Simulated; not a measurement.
A run. Input:

Input:
```yaml
crystal:
  lattice:
    - [3.7849207175, 0.0, 0.0]
    - [0.0, 3.7849207175, 0.0]
    - [0.0, 0.0, 3.7849207175]
  atoms:
    - { symbol: Cd, position: [0.0, 0.0, 0.0] }
    - { symbol: Te, position: [0.5, 0.5, 0.5] }
kpoints:
  mp_grid: { grid: [11, 11, 11] }
basis: { xc_grid: 2 }
hamiltonian:
  xc: pbe
  pseudopotentials: { paw: { folder: ./paw }, kind: paw }
scf:
  occupations: { method: gaussian, width: 0.05 }
relax:
  f_tol: 0.01
  max_steps: 60
  cell: { stress_tol: 0.008 }
output: { eigenvalues: true }
```

Output (shortened):

```
Pseudopotential: Cd, paw, valence charge 20
Pseudopotential: Te, paw, valence charge 16
Functional definition: PBE
Crystal: 2 atoms, lattice volume = 54.221 Å³
Basis set: ecut = 420 eV, 1045 PW (Γ), exchange–correlation on 54×54×54 points (8 copies of the dense FFT grid, shifted against one another)
Bands: 22, of which v1, the nominal top of the filled ones, is band 18 counted from 1 (17 counted from 0)
Symmetry: 48 space group operations
Space group: Pm-3m (ITA 221), of the structure as read, at distance tolerance 3.8e-5 Å
k-points: 56 of 1331
SCF iter   1: F=—  HF=-15234.531625 eV  |F-HF|=—  |Δ(HF+E_count)|=         —  Δρ=2.45e-2  dr2=3.29e-1  ethr=3.10e-3  ⟨swp⟩=6.5  Hψ=6018  notcnv=0
preconditioner: auto → Kerker (q_TF=auto, 2.548 Å⁻¹)
SCF iter   2: F=—  HF=-15234.441893 eV  |F-HF|=—  |Δ(HF+E_count)|=   8.97e-2  Δρ=1.06e-2  dr2=6.86e-2  ethr=9.14e-4  ⟨swp⟩=2.8  Hψ=2701  notcnv=0  defer=6
preconditioner: auto → Resta (q_TF=auto, 2.548 Å⁻¹)
SCF iter   3: F=—  HF=-15234.427261 eV  |F-HF|=—  |Δ(HF+E_count)|=   1.46e-2  Δρ=3.52e-3  dr2=5.78e-3  ethr=1.90e-4  ⟨swp⟩=2.8  Hψ=1888  notcnv=0  defer=6
SCF iter   4: F=—  HF=-15234.427094 eV  |F-HF|=—  |Δ(HF+E_count)|=   1.67e-4  Δρ=7.02e-4  dr2=4.42e-4  ethr=1.61e-5  ⟨swp⟩=2.4  Hψ=2171  notcnv=0  defer=5
SCF iter   5: F=—  HF=-15234.427055 eV  |F-HF|=—  |Δ(HF+E_count)|=   3.93e-5  Δρ=2.27e-4  dr2=1.80e-5  ethr=1.23e-6  ⟨swp⟩=2.0  Hψ=1684  notcnv=0  defer=5
SCF iter   6: F=—  HF=-15234.427105 eV  |F-HF|=—  |Δ(HF+E_count)|=   5.03e-5  Δρ=5.20e-5  dr2=1.43e-6  ethr=5.00e-8  ⟨swp⟩=2.0  Hψ=2063  notcnv=0  defer=5
SCF iter   7: F=—  HF=-15234.427106 eV  |F-HF|=—  |Δ(HF+E_count)|=   5.86e-7  Δρ=1.17e-5  dr2=1.55e-7  ethr=3.97e-9  ⟨swp⟩=2.0  Hψ=1745  notcnv=0  defer=5
SCF iter   8: F=-15234.427106 eV  HF=-15234.427106 eV  |F-HF|=2.88e-9  |Δ(HF+E_count)|=   1.84e-8  Δρ=2.45e-6  dr2=5.10e-9  ethr=2.78e-10  ⟨swp⟩=6.4  Hψ=4977  notcnv=0
SCF 1 converged in 8 iterations: F = -15234.427106 eV  dr2 = 5.10e-9
relax step   1: F+E_penalty+E_count = -15234.42710568 eV  Δ(F+E_penalty+E_count) = +0.000e0 eV  max|allowed force component| = 0.0 eV/Å  Δτ_max = 0.0000 Å  P = +0.041 GPa  Ω = 54.221 Å³  (8 SCF iters, dr2 threshold 1.00e-7 eV, accepted)
Crystal: 2 atoms, lattice volume = 54.274 Å³
iter 1 solved again at ethr=2.69e-9 eV; its pass at ethr=3.10e-3 eV (dr2=9.67e-7 eV) is discarded
SCF iter   1: F=—  HF=-15234.427046 eV  |F-HF|=—  |Δ(HF+E_count)|=         —  Δρ=1.54e-5  dr2=2.38e-7  ethr=2.69e-9  ⟨swp⟩=3.0  Hψ=7405  notcnv=0
preconditioner: auto → Resta (q_TF=auto, 2.548 Å⁻¹)
SCF iter   2: F=—  HF=-15234.427102 eV  |F-HF|=—  |Δ(HF+E_count)|=   5.60e-5  Δρ=8.20e-6  dr2=3.69e-8  ethr=6.62e-10  ⟨swp⟩=1.8  Hψ=1337  notcnv=0
SCF iter   3: F=-15234.427102 eV  HF=-15234.427102 eV  |F-HF|=9.09e-10  |Δ(HF+E_count)|=  8.91e-10  Δρ=2.01e-6  dr2=1.55e-9  ethr=1.19e-11  ⟨swp⟩=4.9  Hψ=5399  notcnv=0
SCF 2 converged in 3 iterations: F = -15234.427102 eV  dr2 = 1.55e-9
relax step   2: F+E_penalty+E_count = -15234.42710194 eV  Δ(F+E_penalty+E_count) = +3.736e-6 eV  max|allowed force component| = 0.0 eV/Å  Δτ_max = 0.0000 Å  P = -0.003 GPa  Ω = 54.274 Å³  energy of the carried Pulay correction = -1.011e-5 eV  (3 SCF iters, …
Crystal: 2 atoms, lattice volume = 54.274 Å³
iter 1 solved again at ethr=3.27e-8 eV; its pass at ethr=3.10e-3 eV (dr2=1.18e-5 eV) is discarded
SCF iter   1: F=—  HF=-15234.427061 eV  |F-HF|=—  |Δ(HF+E_count)|=         —  Δρ=2.51e-6  dr2=2.51e-9  ethr=3.27e-8  ⟨swp⟩=4.2  Hψ=9794  notcnv=0
preconditioner: auto → Resta (q_TF=auto, 2.548 Å⁻¹)
SCF iter   2: F=—  HF=-15234.427113 eV  |F-HF|=—  |Δ(HF+E_count)|=   5.29e-5  Δρ=1.33e-6  dr2=5.79e-10  ethr=6.96e-12  ⟨swp⟩=3.0  Hψ=2654  notcnv=0
SCF iter   3: F=—  HF=-15234.427113 eV  |F-HF|=—  |Δ(HF+E_count)|=  4.58e-10  Δρ=5.26e-7  dr2=1.53e-10  ethr=1.61e-12  ⟨swp⟩=2.3  Hψ=1582  notcnv=0
SCF iter   4: F=—  HF=-15234.427113 eV  |F-HF|=—  |Δ(HF+E_count)|=  3.64e-11  Δρ=2.06e-7  dr2=2.12e-11  ethr=4.26e-13 (applied; sched 1.00e-12)  ⟨swp⟩=2.2  Hψ=1712  notcnv=0
SCF iter   5: F=—  HF=-15234.427113 eV  |F-HF|=—  |Δ(HF+E_count)|=  1.82e-12  Δρ=9.38e-8  dr2=4.71e-12  ethr=5.89e-14 (applied; sched 1.00e-12)  ⟨swp⟩=2.2  Hψ=1789  notcnv=0
SCF iter   6: F=-15234.427113 eV  HF=-15234.427113 eV  |F-HF|=3.64e-12  |Δ(HF+E_count)|=  1.82e-12  Δρ=1.65e-8  dr2=2.05e-13  ethr=1.00e-12  ⟨swp⟩=4.3  Hψ=5490  notcnv=0
SCF 3 converged in 6 iterations: F = -15234.427113 eV  dr2 = 2.05e-13
relax step   3: F+E_penalty+E_count = -15234.42711344 eV  Δ(F+E_penalty+E_count) = -1.150e-5 eV  max|allowed force component| = 0.0 eV/Å  Δτ_max = 0.0000 Å  P = -0.003 GPa  Ω = 54.274 Å³  stress off target by 2.74e-3 GPa  SCF on the basis re-selected at this …
basis re-selected at this cell: Δ(F+E_penalty+E_count) = -1.150e-5 eV, ΔP = +0.000 GPa vs the last step
the relaxation is at rest under the 48 symmetry operations that the run kept from its start: a minimum is not shown …
SCF converged after 6 iterations
Stability not checked: this state was not tested for a lower state beside it, because too few of the mixer's solves of this state at the end of the SCF gave a …
Free energy (F): -15234.427113 eV
Harris-Foulkes:  -15234.427113 eV  (|F-HF|=3.64e-12)
Internal energy: -15234.425264 eV  (E = F + TS)
E sigma→0 (E₀):  -15234.426189 eV
Entropy (-TS):   -0.001849 eV (-0.924 meV/atom)
Fermi energy:    11.149850 eV
--- Per-component energies (eV) ---
  E_band       = -673.210117
  E_kinetic    = 612.263561
  E_local      = -4714.877144  (includes V_loc(G=0)·N_el)
  E_nonlocal   = 184.945878
  E_hartree    = 2246.982120
  E_xc         = -278.743357
  E_vxc        = -297.570388  (∫ρ·V_xc dr)
  E_paw        = -8769.583992  (= ΣΔE_a)
  E_vpaw       = -951.936749  (= ΣTr[D̂ρ^β])
  E_aug_tail   = 0.000454  (compensation charges beyond the density's cutoff)
  E_ewald      = -4515.412784
  E_smearing   = -0.001849  (= −TS)
  E_closure    =  0.000000  (closes the sum)
  Σ components = -15234.427113   (vs F -15234.427113, Δ=0.00e0)
  [band-id]    e_kinetic+e_local+e_nonlocal+2·e_hartree+e_vxc+e_vpaw+e_augmentation_tail = -673.210149   (vs E_band -673.210117, Δ=-3.24e-5)
--- Forces (eV/Å), atoms counted from 1 ---
  atom   1  Cd     0.00000000     0.00000000     0.00000000
  atom   2  Te     0.00000000     0.00000000     0.00000000
  max |Σ_I F_I| component: 0.0 eV/Å
--- Stress (GPa, compression-positive) ---
       -0.002737       0.000000       0.000000
        0.000000      -0.002737       0.000000
        0.000000       0.000000      -0.002737
  P = ⅓ Tr σ = -0.0027 GPa (-0.027 kbar)
--- Band table (eV; the first three rows and the last of 56) ---
  k-point 0: bands = ["-91.3098", "-52.3666", "-52.3666", "-52.3666", "-25.6195", "-25.6195", "-25.6121", "-25.6121", "-25.6121", "-1.0218", "2.6139", "2.6139", "2.8702", "2.8702", "2.8702", "9.9720", "10.1791", "10.1791", "10.1791", "16.0828", "16.0828", "20.5097"]
  k-point 1: bands = ["-91.3098", "-52.3667", "-52.3666", "-52.3666", "-25.6195", "-25.6189", "-25.6122", "-25.6122", "-25.6121", "-0.9624", "2.6161", "2.6277", "2.8586", "2.8586", "2.8709", "8.9247", "10.2607", "10.2607", "11.0158", "16.1321", "16.4893", "20.0444"]
  k-point 2: bands = ["-91.3098", "-52.3669", "-52.3666", "-52.3666", "-25.6194", "-25.6172", "-25.6126", "-25.6126", "-25.6120", "-0.7924", "2.6219", "2.6629", "2.8280", "2.8280", "2.8726", "7.7321", "10.4927", "10.4927", "11.7202", "16.2767", "17.2951", "19.1040"]
  k-point 55: bands = ["-91.3097", "-52.3675", "-52.3675", "-52.3675", "-25.6158", "-25.6157", "-25.6157", "-25.6076", "-25.6076", "1.2743", "2.5179", "2.5179", "2.6072", "2.9900", "2.9900", "8.6841", "8.8693", "8.8693", "11.1083", "12.2648", "12.2648", "13.0003"]
--- Relaxed structure (2 steps of the walk, 2 accepted, 1 SCFs on fresh bases) ---
  F+E_penalty+E_count = -15234.42711344 eV   max|allowed force component| = 0.0 eV/Å   (the final SCF, on the basis selected at the relaxed cell)
  cell:  # Å, volume = 54.2741 Å³
    - [3.7861485352831026, 0.0, 0.0]
    - [0.0, 3.7861485352831026, 0.0]
    - [0.0, 0.0, 3.7861485352831026]
  atoms:
    - { symbol: Cd, position: [0.0, 0.0, 0.0] }
    - { symbol: Te, position: [0.49999999999999994, 0.49999999999999994, 0.49999999999999994] }
```

Cost: roughly 12 core-seconds on shared cores.

The start of the workflow was typed in or built on a structure type; neither database checked (COD, Materials Project) lists it. It is not the phase usual at ambient conditions (space group No. 216). The PBE relaxation kept the symmetry of its start; whether a distortion lowers the energy is not shown. Scalar-relativistic: spin–orbit coupling is off unless named, which matters more the heavier the elements.

Potentials: the earlier of the program's two PAW sets.

The program is a plane-wave DFT code.
